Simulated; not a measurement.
Input:

Input:
```yaml
crystal:
  lattice:
    - [2.82865148, 0.0, 0.0]
    - [0.0, 2.82865148, 0.0]
    - [0.0, 0.0, 4.4036482606]
  atoms:
    - { symbol: Ag, position: [0.0, 0.0, 0.0] }
    - { symbol: Ta, position: [0.5, 0.5, 0.5] }
kpoints:
  mp_grid: { grid: [14, 14, 9] }
  band_path:
    path:
      - [[0.0, 0.0, 0.0], [0.0, 0.5, 0.0], [0.5, 0.5, 0.0], [0.0, 0.0, 0.0], [0.0, 0.0, 0.5], [0.0, 0.5, 0.5], [0.5, 0.5, 0.5], [0.0, 0.0, 0.5]]  # Γ-X-M-Γ-Z-R-A-Z
      - [[0.0, 0.5, 0.0], [0.0, 0.5, 0.5]]  # X-R
      - [[0.5, 0.5, 0.0], [0.5, 0.5, 0.5]]  # M-A
    npoints: 12
basis: { xc_grid: 2 }
hamiltonian:
  xc: pbe
  pseudopotentials: { paw: { folder: ./paw }, kind: paw }
scf:
  n_extra_bands: 8
  convergence: { dr2_threshold: 0.0000000001 }
  occupations: { method: gaussian, width: 0.1 }
checkpoint: { write: metal.run }
output:
  forces: true
  stress: true
  eigenvalues: true
  cutoff_correction: 700 eV
  dos:
    e_range: [-15.0, 12.0]
    de: 0.05
    nscf_kmesh: { grid: [22, 22, 14] }
    projected: { site_lists: { cell: [Ag, Ta] } }
```

Output (shortened):

```
Pseudopotential: Ag, paw, valence charge 19
Pseudopotential: Ta, paw, valence charge 13
Functional definition: PBE
Crystal: 2 atoms, lattice volume = 35.235 Å³
Basis set: ecut = 420 eV, 691 PW (Γ), exchange–correlation on 40×40×60 points (8 copies of the dense FFT grid, shifted against one another)
Bands: 24, of which v1, the nominal top of the filled ones, is band 16 counted from 1 (15 counted from 0)
Symmetry: 16 space group operations
Space group: P4/mmm (ITA 123), of the structure as read, at distance tolerance 3.3e-5 Å
k-points: 180 of 1764
SCF iter   1: F=—  HF=-17527.438765 eV  |F-HF|=—  |Δ(HF+E_count)|=         —  Δρ=2.43e-1  dr2=3.68e1  ethr=3.10e-3  ⟨swp⟩=4.5  Hψ=16458  notcnv=0  defer=43
preconditioner: auto → Kerker (q_TF=auto, 2.685 Å⁻¹)
SCF iter   2: F=—  HF=-17524.862162 eV  |F-HF|=—  |Δ(HF+E_count)|=    2.58e0  Δρ=1.22e-1  dr2=1.14e1  ethr=3.10e-3  ⟨swp⟩=2.1  Hψ=8220  notcnv=0  defer=453
SCF iter   3: F=—  HF=-17523.474342 eV  |F-HF|=—  |Δ(HF+E_count)|=    1.39e0  Δρ=4.45e-2  dr2=1.93e0  ethr=3.10e-3  ⟨swp⟩=2.3  Hψ=6841  notcnv=0  defer=470
SCF iter   4: F=—  HF=-17523.149497 eV  |F-HF|=—  |Δ(HF+E_count)|=   3.25e-1  Δρ=1.28e-2  dr2=1.27e-1  ethr=3.10e-3  ⟨swp⟩=2.0  Hψ=6306  notcnv=0  defer=502
SCF iter   5: F=—  HF=-17523.124779 eV  |F-HF|=—  |Δ(HF+E_count)|=   2.47e-2  Δρ=2.72e-3  dr2=5.91e-3  ethr=3.98e-4  ⟨swp⟩=1.7  Hψ=5734  notcnv=0  defer=485
SCF iter   6: F=—  HF=-17523.123706 eV  |F-HF|=—  |Δ(HF+E_count)|=   1.07e-3  Δρ=4.49e-4  dr2=4.50e-5  ethr=1.85e-5  ⟨swp⟩=1.7  Hψ=4405  notcnv=0  defer=485
SCF iter   7: F=—  HF=-17523.123737 eV  |F-HF|=—  |Δ(HF+E_count)|=   3.14e-5  Δρ=9.29e-5  dr2=3.43e-6  ethr=1.41e-7  ⟨swp⟩=2.3  Hψ=5396  notcnv=0  defer=485
SCF iter   8: F=—  HF=-17523.123730 eV  |F-HF|=—  |Δ(HF+E_count)|=   6.92e-6  Δρ=1.90e-5  dr2=2.09e-7  ethr=1.07e-8  ⟨swp⟩=2.5  Hψ=5313  notcnv=0  defer=485
SCF iter  11: F=-17523.123730 eV  HF=-17523.123730 eV  |F-HF|=0.00e0  |Δ(HF+E_count)|=  3.27e-11  Δρ=1.58e-7  dr2=1.02e-11  ethr=1.00e-12  ⟨swp⟩=9.3  Hψ=17742  notcnv=0
SCF 1 converged in 11 iterations: F = -17523.123730 eV  dr2 = 1.02e-11
NSCF: frozen V_eff on 111 k-points
NSCF: frozen V_eff on 624 k-points
SCF converged after 11 iterations
Free energy (F): -17523.123730 eV
Harris-Foulkes:  -17523.123730 eV  (|F-HF|=0.00e0)
Internal energy: -17523.115076 eV  (E = F + TS)
E sigma→0 (E₀):  -17523.119403 eV
Entropy (-TS):   -0.008654 eV (-4.327 meV/atom)
Estimated correction to a cutoff of 700 eV: -0.003296 eV
Fermi energy:    18.288016 eV
--- Per-component energies (eV) ---
  E_band       = -344.720241
  E_kinetic    = 858.359674
  E_local      = -2827.313899  (includes V_loc(G=0)·N_el)
  E_nonlocal   = 18.864938
  E_hartree    = 1319.661952
  E_xc         = -480.448099
  E_vxc        = -435.263643  (∫ρ·V_xc dr)
  E_paw        = -12257.231712  (= ΣΔE_a)
  E_vpaw       = -598.691508  (= ΣTr[D̂ρ^β])
  E_aug_tail   = 0.000466  (compensation charges beyond the density's cutoff)
  E_ewald      = -4155.008397
  E_smearing   = -0.008654  (= −TS)
  E_closure    = 0.000000  (closes the sum)
  Σ components = -17523.123730   (vs F -17523.123730, Δ=0.00e0)
  [band-id]    e_kinetic+e_local+e_nonlocal+2·e_hartree+e_vxc+e_vpaw+e_augmentation_tail = -344.720066   (vs E_band -344.720241, Δ=1.74e-4)
--- Forces (eV/Å), atoms counted from 1 ---
  atom   1  Ag     0.00000000     0.00000000     0.00000000
  atom   2  Ta     0.00000000     0.00000000     0.00000000
  max |Σ_I F_I| component: 0.0 eV/Å
--- Stress (GPa, compression-positive) ---
        0.012262       0.000000       0.000000
        0.000000       0.012262       0.000000
        0.000000       0.000000      -0.003701
  P = ⅓ Tr σ = 0.0069 GPa (0.069 kbar)
--- Band table (eV; the first three rows and the last of 180) ---
  k-point 0: bands = ["-74.3491", "-49.6790", "-37.8138", "-37.7182", "-37.7182", "-16.3403", "-15.6438", "-15.6438", "9.9398", "11.8347", "11.9266", "13.7229", "13.7229", "14.4625", "16.2649", "16.7593", "19.0861", "21.9184", "21.9184", "23.5813", "26.9264", …
  k-point 1: bands = ["-74.3491", "-49.6790", "-37.8137", "-37.7181", "-37.7181", "-16.3421", "-15.6439", "-15.6439", "10.0707", "11.8687", "11.9409", "13.7403", "13.7403", "14.4638", "16.2309", "16.4813", "18.8963", "21.7959", "21.7959", "23.5753", …
  k-point 2: bands = ["-74.3491", "-49.6791", "-37.8135", "-37.7181", "-37.7181", "-16.3464", "-15.6441", "-15.6441", "10.4516", "11.9565", "11.9781", "13.7852", "13.7852", "14.4670", "15.7218", "16.1445", "18.5200", "21.5064", "21.5064", "23.5602", …
  k-point 179: bands = ["-74.3338", "-49.5657", "-37.8161", "-37.8161", "-37.7939", "-16.4075", "-16.4075", "-16.1549", "11.9993", "12.7231", "12.7231", "13.7418", "14.7902", "15.1951", "16.5284", "16.5284", "20.2313", "24.4515", "25.5066", "25.5066", …
```

Cost: very roughly 22 core-seconds on shared cores.

The start of the workflow was typed in or built on a structure type; neither database checked (COD, Materials Project) lists it. Whether it is the stable phase at ambient conditions was not checked. The PBE relaxation kept the symmetry of its start; its stability against distortions is not shown here. No spin polarisation was allowed. Its formation energy is positive at this level, so the cell may be metastable or incomplete. Spin–orbit coupling is left out wherever it is not named.

Potentials: the earlier of the program's two PAW sets.

The program is a plane-wave DFT code.
